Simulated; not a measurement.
Na2Se (anti-fluorite, space group No. 225) at seven volumes, plane-wave PAW PBE, scaled uniformly. One row is withheld.

| V (Å³/atom) | P (GPa) | gap on the k-mesh (eV) |
|---|---|---|
| 24.359 | 2.76 | 2.28 |
| 25.162 | 1.69 | 2.19 |
| 25.966 | 0.78 | 2.10 |
| 26.769 | 0.00 | 2.01 |
| 27.572 | ? | ? |
| 28.375 | -1.23 | 1.86 |
| 29.178 | -1.71 | 1.79 |

**Question.** Fit the shown pressures and predict the withheld one.

**Answer.** P = (3/2)B₀(x^(7/2) − x^(5/2))[1 + (3/4)(B′ − 4)(x − 1)] with x = (V₀/V)^(2/3). Least squares on the six rows gives V₀ = 26.770 Å³/atom, B₀ = 23.9 GPa, B′ = 4.28. At V = 27.572, x = 0.9805 and P = -0.66 GPa. The run itself gave -0.66 GPa.

**Question.** Do the same for the gap.

**Answer.** A parabola in y = ln(V/V₀) gives E_g = 2.01 + (-2.7)y + (1)y² eV; at y = 0.0295 that is 1.93 eV. The run gave 1.94 eV.

Space group Fm-3m (anti-fluorite). The workflow started from an entry of the Crystallography Open Database (COD). Whether it is the stable phase at ambient conditions was not checked. Symmetry was held in the PBE relaxation; whether a distortion lowers the energy is not shown. Scalar-relativistic: spin–orbit coupling is off unless named, which matters more the heavier the elements.

Potentials: the later of the program's two PAW sets.
